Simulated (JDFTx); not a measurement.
An input for a modified build of JDFTx (YSi(110), CANDLE, water, 2 M NaCl; bohr, hartree) and the course of its log:

```
lattice \
  7.2445485577 0.0000000000 0.0000000000 \
  0.0000000000 10.7750873101 0.0000000000 \
  0.0000000000 0.0000000000 50.6446601400
coords-type Lattice
ion Si 0.7500000000 0.1187532691 -0.1594112770 0
ion Si 0.2500000000 0.8593551981 -0.1370244510 0
ion Si 0.7500000000 0.4013401926 -0.0111934130 0
ion Si 0.2500000000 0.1419421216 0.0111934130 0
ion Si 0.7500000000 0.6839271161 0.1370244510 0
ion Si 0.2500000000 0.4245290451 0.1594112770 0
ion Y 0.7500000000 0.6155526901 -0.1964567758 0
ion Y 0.2500000000 0.3718674961 -0.0949528100 0
ion Y 0.7500000000 0.8888278941 -0.0532650540 0
ion Y 0.2500000000 0.6544544201 0.0532650540 0
ion Y 0.7500000000 0.1714148181 0.0949528100 0
ion Y 0.2500000000 0.9277296241 0.1964567758 0
ion-species pseudo/si_pbe_v1.upf
ion-species pseudo/y_pbe_v1.4.upf
elec-cutoff 20 100
elec-ex-corr gga-PBE
coulomb-interaction Slab 001
coulomb-truncation-embed 0 0 0
kpoint-folding 6 4 1
elec-smearing Fermi 0.01
elec-n-bands 62
target-mu -0.074969
electronic-scf nIterations 100 energyDiffThreshold 1e-07
fluid LinearPCM
pcm-variant CANDLE
fluid-solvent H2O
fluid-cation Na+ 2
fluid-anion Cl- 2
fluid-minimize nIterations 400 knormThreshold 1e-12
wavefunction read f0.wfns
elec-initial-eigenvals f0.eigenvals
elec-initial-fillings read f0.fillings
fluid-initial-state f0.fluidState
dump-name f0_u0.$VAR
dump End State Ecomponents EigStats BandEigs Forces ElecDensity IonicPositions Fillings Kpoints Dtot FluidDebug BoundCharge FluidDensity
```

```
[one cycle in 5 is shown, and the last three; fluid-solver lines are left out]
	FillingsUpdate:  mu: -0.074969000  nElectrons: 94.928908
SCF: Cycle:  0   G: -245.707435277052213   dG: +2.795e+00   |Residual|: 1.267e-01   |deigs|: 8.663e-05
	FillingsUpdate:  mu: -0.074969000  nElectrons: 90.776105
SCF: Cycle:  5   G: -248.480444701607610   dG: -2.437e-02   |Residual|: 1.427e-02   |deigs|: 7.519e-04
	FillingsUpdate:  mu: -0.074969000  nElectrons: 90.797422
SCF: Cycle: 10   G: -248.505791279974858   dG: +2.234e-04   |Residual|: 6.156e-03   |deigs|: 8.791e-04
	FillingsUpdate:  mu: -0.074969000  nElectrons: 91.370997
SCF: Cycle: 15   G: -248.477234261722515   dG: +3.083e-03   |Residual|: 1.407e-02   |deigs|: 2.659e-04
	FillingsUpdate:  mu: -0.074969000  nElectrons: 90.755387
SCF: Cycle: 20   G: -248.501782938438112   dG: -2.568e-03   |Residual|: 7.333e-03   |deigs|: 6.032e-04
	FillingsUpdate:  mu: -0.074969000  nElectrons: 90.889451
SCF: Cycle: 25   G: -248.495359118363183   dG: -1.131e-02   |Residual|: 9.858e-03   |deigs|: 8.327e-04
	FillingsUpdate:  mu: -0.074969000  nElectrons: 91.013995
SCF: Cycle: 30   G: -248.512364529699397   dG: -2.191e-02   |Residual|: 4.943e-03   |deigs|: 1.927e-03
	FillingsUpdate:  mu: -0.074969000  nElectrons: 90.960110
SCF: Cycle: 35   G: -248.512434050440021   dG: -5.834e-03   |Residual|: 6.905e-03   |deigs|: 7.470e-04
	FillingsUpdate:  mu: -0.074969000  nElectrons: 89.522207
SCF: Cycle: 40   G: -248.397913418253779   dG: +5.592e-02   |Residual|: 2.493e-02   |deigs|: 9.654e-03
	FillingsUpdate:  mu: -0.074969000  nElectrons: 87.743340
SCF: Cycle: 45   G: -246.718954629998251   dG: +1.392e+00   |Residual|: 9.045e-02   |deigs|: 8.395e-03
	FillingsUpdate:  mu: -0.074969000  nElectrons: 89.452903
SCF: Cycle: 50   G: -248.164289678735031   dG: -7.266e-04   |Residual|: 4.402e-02   |deigs|: 1.725e-04
	FillingsUpdate:  mu: -0.074969000  nElectrons: 91.544431
SCF: Cycle: 55   G: -248.445969204152220   dG: +3.272e-02   |Residual|: 2.107e-02   |deigs|: 1.325e-03
	FillingsUpdate:  mu: -0.074969000  nElectrons: 91.540996
SCF: Cycle: 60   G: -248.452542372337120   dG: +1.536e-02   |Residual|: 1.962e-02   |deigs|: 5.983e-04
	FillingsUpdate:  mu: -0.074969000  nElectrons: 90.803301
SCF: Cycle: 65   G: -248.476940653789768   dG: -1.078e-02   |Residual|: 1.528e-02   |deigs|: 6.563e-04
	FillingsUpdate:  mu: -0.074969000  nElectrons: 91.250855
SCF: Cycle: 70   G: -248.501824025779229   dG: -1.324e-02   |Residual|: 8.878e-03   |deigs|: 9.627e-04
	FillingsUpdate:  mu: -0.074969000  nElectrons: 90.679945
SCF: Cycle: 75   G: -248.510515689334937   dG: -1.801e-02   |Residual|: 4.047e-03   |deigs|: 2.662e-03
	FillingsUpdate:  mu: -0.074969000  nElectrons: 91.035149
SCF: Cycle: 80   G: -248.445807184599829   dG: -1.437e-02   |Residual|: 1.992e-02   |deigs|: 6.870e-04
	FillingsUpdate:  mu: -0.074969000  nElectrons: 91.306256
SCF: Cycle: 85   G: -248.493190946511760   dG: +1.254e-02   |Residual|: 1.073e-02   |deigs|: 2.902e-03
	FillingsUpdate:  mu: -0.074969000  nElectrons: 90.935207
SCF: Cycle: 90   G: -248.445273060311251   dG: -2.794e-02   |Residual|: 1.960e-02   |deigs|: 7.392e-04
	FillingsUpdate:  mu: -0.074969000  nElectrons: 91.363526
SCF: Cycle: 95   G: -248.479111293316777   dG: +1.488e-02   |Residual|: 1.375e-02   |deigs|: 1.686e-03
	FillingsUpdate:  mu: -0.074969000  nElectrons: 88.247512
SCF: Cycle: 97   G: -247.307376276165655   dG: +9.674e-01   |Residual|: 7.858e-02   |deigs|: 7.781e-03
	FillingsUpdate:  mu: -0.074969000  nElectrons: 89.705778
SCF: Cycle: 98   G: -248.244018206186979   dG: -9.366e-01   |Residual|: 4.269e-02   |deigs|: 7.154e-03
	FillingsUpdate:  mu: -0.074969000  nElectrons: 89.799765
SCF: Cycle: 99   G: -248.285531699789772   dG: -4.151e-02   |Residual|: 3.860e-02   |deigs|: 8.608e-04
SCF: None of the convergence criteria satisfied after 100 iterations.
IonicMinimize: Iter:   0  G: -248.285531699789772  |grad|_K:  0.000e+00
IonicMinimize: Converged (|grad|_K<1.000000e-04).
```

This run gave no converged result. The electronic loop ended without meeting its threshold, so the last energy, electron count and forces aren't results.
